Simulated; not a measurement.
A run. Input:

Input:
```yaml
crystal:
  lattice:
    - [2.1929816682, 1.2661185565, 6.8428907153]
    - [-2.1929816682, 1.2661185565, 6.8428907153]
    - [0.0, -2.532237113, 6.8428907153]
  atoms:
    - { symbol: Cu, position: [0.1222551612, 0.1222551612, 0.1222551612] }
    - { symbol: Cu, position: [0.8777448388, 0.8777448388, 0.8777448388] }
    - { symbol: I, position: [0.0, 0.0, 0.0] }
    - { symbol: I, position: [0.5, 0.5, 0.5] }
kpoints:
  mp_grid: { grid: [8, 8, 8] }
hamiltonian:
  xc: r2scan
  pseudopotentials: { kind: paw }
scf:
  occupations: { method: gaussian, width: 0.01 }
relax:
  f_tol: 0.01
  max_steps: 60
  cell: { stress_tol: 0.008 }
output: { eigenvalues: true }
```

Output (shortened):

```
basis.fft_grid_basis auto: the FFT boxes are laid along the combinations [[1, 0, -1], [0, 1, -1], [0, 0, 1]] of the cell's own vectors, 4.386, 4.386 and 7.296 …
Pseudopotential: Cu, paw, valence charge 19
Pseudopotential: I, paw, valence charge 17
Functional definition: r2SCAN
Crystal: 4 atoms, lattice volume = 113.999 Å³
Basis set: ecut = 500 eV, 2875 PW (Γ), FFT grids on a1−a3, a2−a3, a3, exchange–correlation on 128×128×216 points (64 copies of the dense FFT grid, shifted against one another)
Bands: 44, of which v1, the nominal top of the filled ones, is band 36 counted from 1 (35 counted from 0)
Symmetry: 12 space group operations
Space group: R-3m (ITA 166), of the structure as read, at distance tolerance 4.8e-5 Å
k-points: 65 of 512
SCF iter   1: F=—  HF=-28318.346621 eV  |F-HF|=—  |Δ(HF+E_count)|=         —  Δρ=2.57e-2  dr2=4.62e-1  dr2_τ=2.37e-3  ethr=1.77e-3  ⟨swp⟩=8.0  Hψ=12896  notcnv=0
preconditioner: auto → Resta (q_TF=auto, 2.527 Å⁻¹)
SCF iter   2: F=—  HF=-28318.327326 eV  |F-HF|=—  |Δ(HF+E_count)|=   1.93e-2  Δρ=1.34e-2  dr2=1.28e-1  dr2_τ=4.02e-3  ethr=6.42e-4  ⟨swp⟩=2.9  Hψ=6055  notcnv=0  defer=198
SCF iter   3: F=—  HF=-28318.277214 eV  |F-HF|=—  |Δ(HF+E_count)|=   5.01e-2  Δρ=5.67e-3  dr2=3.40e-2  dr2_τ=2.12e-4  ethr=1.77e-4  ⟨swp⟩=2.2  Hψ=5224  notcnv=0  defer=198
SCF iter   4: F=—  HF=-28318.270890 eV  |F-HF|=—  |Δ(HF+E_count)|=   6.32e-3  Δρ=8.10e-4  dr2=3.06e-3  dr2_τ=3.55e-5  ethr=4.72e-5  ⟨swp⟩=3.6  Hψ=4577  notcnv=0  defer=199
SCF iter   5: F=—  HF=-28318.270651 eV  |F-HF|=—  |Δ(HF+E_count)|=   2.39e-4  Δρ=3.08e-4  dr2=3.13e-4  dr2_τ=3.40e-6  ethr=4.25e-6  ⟨swp⟩=3.0  Hψ=4235  notcnv=0  defer=199
SCF iter   6: F=—  HF=-28318.270610 eV  |F-HF|=—  |Δ(HF+E_count)|=   4.08e-5  Δρ=2.09e-4  dr2=4.20e-5  dr2_τ=2.49e-7  ethr=4.35e-7  ⟨swp⟩=2.0  Hψ=4152  notcnv=0  defer=199
SCF iter   7: F=—  HF=-28318.270624 eV  |F-HF|=—  |Δ(HF+E_count)|=   1.35e-5  Δρ=4.76e-5  dr2=3.13e-6  dr2_τ=8.27e-8  ethr=5.83e-8  ⟨swp⟩=2.0  Hψ=3654  notcnv=0  defer=199
SCF iter   8: F=—  HF=-28318.270626 eV  |F-HF|=—  |Δ(HF+E_count)|=   1.78e-6  Δρ=1.71e-5  dr2=2.44e-7  dr2_τ=4.77e-9  ethr=4.35e-9  ⟨swp⟩=2.0  Hψ=4481  notcnv=0  defer=199
SCF iter   9: F=-28318.270626 eV  HF=-28318.270626 eV  |F-HF|=8.14e-9  |Δ(HF+E_count)|=   1.56e-7  Δρ=2.72e-6  dr2=9.87e-9  dr2_τ=1.47e-10  ethr=1.39e-10  ⟨swp⟩=12.0  Hψ=13937  notcnv=0
SCF 1 converged in 9 iterations: F = -28318.270626 eV  dr2 = 9.87e-9
relax step   1: F+E_penalty+E_count = -28318.27062573 eV  Δ(F+E_penalty+E_count) = +0.000e0 eV  max|allowed force component| = 2.412e-3 eV/Å  Δτ_max = 0.0000 Å  P = +0.001 GPa  Ω = 113.999 Å³  (9 SCF iters, dr2 threshold 1.00e-7 eV, accepted)
Crystal: 4 atoms, lattice volume = 113.999 Å³
iter 1 solved again at ethr=6.86e-7 eV; its pass at ethr=3.10e-3 eV (dr2=4.94e-4 eV) is discarded
SCF iter   1: F=—  HF=-28318.270623 eV  |F-HF|=—  |Δ(HF+E_count)|=         —  Δρ=2.80e-6  dr2=9.69e-9  dr2_τ=2.10e-10  ethr=6.86e-7  ⟨swp⟩=3.7  Hψ=20030  notcnv=0
preconditioner: auto → Resta (q_TF=auto, 2.527 Å⁻¹)
SCF iter   2: F=—  HF=-28318.270626 eV  |F-HF|=—  |Δ(HF+E_count)|=   2.35e-6  Δρ=2.58e-6  dr2=7.10e-9  dr2_τ=1.22e-10  ethr=1.35e-11  ⟨swp⟩=3.4  Hψ=7619  notcnv=0
SCF iter   3: F=—  HF=-28318.270626 eV  |F-HF|=—  |Δ(HF+E_count)|=   3.82e-9  Δρ=2.41e-6  dr2=4.82e-9  dr2_τ=4.69e-11  ethr=9.86e-12  ⟨swp⟩=2.0  Hψ=3965  notcnv=0
SCF iter   4: F=—  HF=-28318.270626 eV  |F-HF|=—  |Δ(HF+E_count)|=   1.64e-9  Δρ=5.36e-7  dr2=3.82e-10  dr2_τ=3.18e-11  ethr=6.69e-12  ⟨swp⟩=2.0  Hψ=3965  notcnv=0
SCF iter   5: F=—  HF=-28318.270626 eV  |F-HF|=—  |Δ(HF+E_count)|=  1.93e-10  Δρ=2.53e-7  dr2=7.74e-11  dr2_τ=6.99e-13  ethr=1.00e-12  ⟨swp⟩=2.0  Hψ=4328  notcnv=0
SCF iter   6: F=—  HF=-28318.270626 eV  |F-HF|=—  |Δ(HF+E_count)|=  4.00e-11  Δρ=7.68e-8  dr2=9.74e-12  dr2_τ=1.22e-13  ethr=1.00e-12  ⟨swp⟩=1.0  Hψ=2861  notcnv=0
SCF iter   7: F=—  HF=-28318.270626 eV  |F-HF|=—  |Δ(HF+E_count)|=  3.64e-12  Δρ=2.81e-8  dr2=1.49e-12  dr2_τ=3.76e-14  ethr=1.00e-12  ⟨swp⟩=1.0  Hψ=2860  notcnv=0
SCF iter   8: F=-28318.270626 eV  HF=-28318.270626 eV  |F-HF|=0.00e0  |Δ(HF+E_count)|=  3.64e-12  Δρ=1.03e-8  dr2=9.89e-14  dr2_τ=3.45e-15  ethr=1.00e-12  ⟨swp⟩=6.4  Hψ=11791  notcnv=0
SCF 2 converged in 8 iterations: F = -28318.270626 eV  dr2 = 9.89e-14
relax step   2: F+E_penalty+E_count = -28318.27062574 eV  Δ(F+E_penalty+E_count) = -2.932e-9 eV  max|allowed force component| = 2.426e-3 eV/Å  Δτ_max = 0.0000 Å  P = +0.001 GPa  Ω = 113.999 Å³  stress off target by 2.30e-3 GPa  SCF on the basis re-selected at …
basis re-selected at this cell: Δ(F+E_penalty+E_count) = -2.932e-9 eV, ΔP = +0.000 GPa vs the last step
the relaxation is at rest under the 12 symmetry operations that the run kept from its start: a minimum is not shown …
SCF converged after 8 iterations
Free energy (F): -28318.270626 eV
Harris-Foulkes:  -28318.270626 eV  (|F-HF|=0.00e0)
Internal energy: -28318.270626 eV  (E = F + TS)
E sigma→0 (E₀):  -28318.270626 eV
Fermi energy:    7.292205 eV
--- Per-component energies (eV) ---
  E_band       = -1862.651668
  E_kinetic    = 977.791781
  E_local      = -16575.278247  (includes V_loc(G=0)·N_el)
  E_nonlocal   = 643.396123
  E_hartree    = 7735.642885
  E_xc         = -403.366823
  E_vxc        = -518.957619  (∫ρ·V_xc dr)
  E_paw        = -13064.313014  (= ΣΔE_a)
  E_vpaw       = -1893.895530  (= ΣTr[D̂ρ^β])
  E_aug_tail   = 0.000233  (compensation charges beyond the density's cutoff)
  E_vtau       = 33.005800  (kinetic-family band-sum trace: ∫τ·v_τ [+ j·A + Jᵃ·Aᵃ] dr)
  E_ewald      = -7631.687454
  E_core_change = -0.456110  (= ΣΔE_core)
  E_smearing   =  0.000000  (= −TS)
  E_closure    = 0.000000  (closes the sum)
  Σ components = -28318.270626   (vs F -28318.270626, Δ=0.00e0)
  [band-id]    e_kinetic+e_local+e_nonlocal+2·e_hartree+e_vxc+e_vpaw+e_augmentation_tail+e_vtau = -1862.651688   (vs E_band -1862.651668, Δ=-2.00e-5)
--- Forces (eV/Å), atoms counted from 1 ---
  atom   1  Cu     0.00000000     0.00000000    -0.00242590
  atom   2  Cu     0.00000000     0.00000000     0.00242590
  atom   3  I      0.00000000     0.00000000     0.00000000
  atom   4  I      0.00000000     0.00000000     0.00000000
  max |Σ_I F_I| component: 9.25e-18 eV/Å
--- Stress (GPa, compression-positive) ---
        0.002300       0.000000       0.000000
        0.000000       0.002300       0.000000
        0.000000       0.000000      -0.000793
  P = ⅓ Tr σ = 0.0013 GPa (0.013 kbar)
--- Band table (eV; the first three rows and the last of 65) ---
  k-point 0: bands = ["-108.3996", "-108.3993", "-64.2907", "-64.2907", "-64.2888", "-64.2888", "-64.2367", "-64.2346", "-40.2107", "-40.2107", "-40.0912", "-40.0912", "-40.0526", "-37.9397", "-37.8689", "-37.8689", "-37.7179", "-37.7179", "-7.7500", …
  k-point 1: bands = ["-108.3996", "-108.3993", "-64.2907", "-64.2907", "-64.2888", "-64.2887", "-64.2366", "-64.2346", "-40.2107", "-40.2107", "-40.0913", "-40.0912", "-40.0526", "-37.9397", "-37.8689", "-37.8689", "-37.7179", "-37.7179", "-7.6908", …
  k-point 2: bands = ["-108.3996", "-108.3994", "-64.2908", "-64.2905", "-64.2890", "-64.2887", "-64.2364", "-64.2348", "-40.2107", "-40.2105", "-40.0913", "-40.0912", "-40.0525", "-37.9397", "-37.8690", "-37.8689", "-37.7179", "-37.7178", "-7.5401", …
  k-point 64: bands = ["-108.3996", "-108.3993", "-64.2907", "-64.2907", "-64.2888", "-64.2888", "-64.2366", "-64.2347", "-40.2107", "-40.2107", "-40.0912", "-40.0912", "-40.0526", "-37.9397", "-37.8689", "-37.8689", "-37.7179", "-37.7179", "-7.7276", …
--- Relaxed structure (1 steps of the walk, 1 accepted, 1 SCFs on fresh bases) ---
  F+E_penalty+E_count = -28318.27062574 eV   max|allowed force component| = 2.426e-3 eV/Å   (the final SCF, on the basis selected at the relaxed cell)
  cell:  # Å, volume = 113.9988 Å³
    - [2.192981668231883, 1.2661185564815922, 6.8428907153]
    - [-2.192981668231883, 1.2661185564815922, 6.8428907153]
    - [0.0, -2.5322371129631844, 6.8428907153]
  atoms:
    - { symbol: Cu, position: [0.12225516120000003, 0.12225516120000003, 0.12225516120000003] }
    - { symbol: Cu, position: [0.8777448388000001, 0.8777448388000001, 0.8777448388000001] }
    - { symbol: I, position: [0.0, 0.0, 0.0] }
    - { symbol: I, position: [0.5, 0.5, 0.5] }
```

Cost: about 70 core-seconds (a rough figure) on shared cores.

The first step of the workflow began from a Materials Project structure, measured or hypothetical; the Crystallography Open Database copy checked does not list it. It is not the phase usual at ambient conditions (space group No. 216). Symmetry was held in the r²SCAN relaxation; whether a distortion lowers the energy is not shown. The run is not spin-polarised. Scalar-relativistic: spin–orbit coupling is off unless named, which matters more the heavier the elements.

Potentials: the later of the program's two PAW sets.

The program is a plane-wave DFT code.
